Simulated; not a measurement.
YN (rock salt, Fm-3m) at seven volumes, the unnamed program at the PBE level (PAW), scaled uniformly. One row is withheld.

```json
[
 {"V (Å³/atom)": "13.432", "P (GPa)": "18.34"},
 {"V (Å³/atom)": "13.875", "P (GPa)": "?"},
 {"V (Å³/atom)": "14.317", "P (GPa)": "5.18"},
 {"V (Å³/atom)": "14.760", "P (GPa)": "0.00"},
 {"V (Å³/atom)": "15.203", "P (GPa)": "-4.43"},
 {"V (Å³/atom)": "15.646", "P (GPa)": "-8.21"},
 {"V (Å³/atom)": "16.089", "P (GPa)": "-11.44"}
]
```

Question: Fit the shown pressures and predict the withheld one.

Answer: P = (3/2)B₀(x^(7/2) − x^(5/2))[1 + (3/4)(B′ − 4)(x − 1)] with x = (V₀/V)^(2/3). Least squares on the six rows gives V₀ = 14.760 Å³/atom, B₀ = 159 GPa, B′ = 4.24. At V = 13.875, x = 1.0421 and P = 11.21 GPa. The run itself gave 11.24 GPa.

Symmetry was held in the PBE relaxation. The run is not spin-polarised.

Potentials: the later of the program's two PAW sets.
